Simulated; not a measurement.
MgF2 in space group Pa-3 (No. 205; Mg on 4a, F on 8c) at seven volumes, PBEsol (plane waves, PAW), atoms relaxed at each in a fixed cubic cell. One row is withheld.

| V (Å³/atom) | P (GPa) | gap on the k-mesh (eV) |
|---|---|---|
| 9.220 | 12.45 | 7.54 |
| 9.524 | ? | ? |
| 9.828 | 3.54 | 7.05 |
| 10.132 | -0.02 | 6.82 |
| 10.436 | -3.05 | 6.60 |
| 10.740 | -5.60 | 6.40 |
| 11.043 | -7.79 | 6.21 |

**Question.** Fit the shown pressures and predict the withheld one.

**Answer.** Third-order Birch–Murnaghan: P = (3/2)B₀(x^(7/2) − x^(5/2))[1 + (3/4)(B′ − 4)(x − 1)] with x = (V₀/V)^(2/3). Least squares on the six rows gives V₀ = 10.131 Å³/atom, B₀ = 108.4 GPa, B′ = 4.20. At V = 9.524, x = 1.0421 and P = 7.63 GPa. The run itself gave 7.62 GPa.

**Question.** Do the same for the gap.

**Answer.** A parabola in y = ln(V/V₀) gives E_g = 6.82 + (-7.4)y + (3)y² eV; at y = -0.0618 that is 7.29 eV. The run gave 7.28 eV.

The workflow started from a Materials Project entry (that database holds measured and hypothetical structures alike); the Crystallography Open Database copy checked does not list it. It is not the phase usual at ambient conditions (space group No. 136). The PBEsol relaxation kept the symmetry of its start; whether a distortion lowers the energy is not shown.

Potentials: the later of the program's two PAW sets.
